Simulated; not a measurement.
CdS (rock salt, space group No. 225), a = 5.3393 Å, b = 5.3393 Å, c = 5.3393 Å, α = 90.00°, β = 90.00°, γ = 90.00°; the cell used has 2 atoms.

Relaxed with the unnamed program at the LDA level (PAW). Indices refer to the conventional cell of Fm-3m, a = 5.3393 Å, b = 5.3393 Å, c = 5.3393 Å, α = 90.00°, β = 90.00°, γ = 90.00°.

Task: Simulate the powder diffraction pattern (Ag Kα, λ = 0.560885 Å; lines above 1 %) up to 2θ = 30°.

Result: Simulated powder pattern, Ag Kα, λ = 0.560885 Å (kinematic, ideal powder, no thermal factors, no anomalous dispersion; the 30 strongest lines at most, above 1 %, up to 2θ = 30°):

| 2θ (°) | d (Å) | I/Imax (%) | hkl |
|---|---|---|---|
| 10.44 | 3.083 | 57 | (111) |
| 12.06 | 2.670 | 100 | (200) |
| 17.09 | 1.888 | 75 | (220) |
| 20.06 | 1.610 | 31 | (311) |
| 20.97 | 1.541 | 27 | (222) |
| 24.26 | 1.335 | 13 | (400) |
| 26.47 | 1.225 | 13 | (331) |
| 27.17 | 1.194 | 36 | (420) |
| 29.82 | 1.090 | 26 | (422) |

This is a known high-pressure phase of the composition, computed here at zero pressure and temperature. Symmetry was held in the LDA relaxation; of distortions, only those at the zone centre were tested.

Potentials: the later of the program's two PAW sets.
